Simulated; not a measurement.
ZnO (rock salt), relaxed with HSE06 (plane waves, PAW): a = 4.274 Å, b = 4.274 Å, c = 4.274 Å, α = 90.00°, β = 90.00°, γ = 90.00°.

* **gap (eV)**: 2.71
* **B₀ by P(V) fit (GPa)**: 188

Problem. The same phase is relaxed and computed with r²SCAN in the same code. What are the cell and these values now?

Solution. a = b = c = 4.267 Å, α = β = γ = 90.00°.

* **gap (eV)**: 1.57
* **B₀ by P(V) fit (GPa)**: 193

Not the usual ambient phase: ZnO, rock salt. All cells were relaxed under the symmetry of their starts (and spin orders); stability against distortions was not tested throughout.

Potentials: the later of the program's two PAW sets.

The program is a plane-wave DFT code.
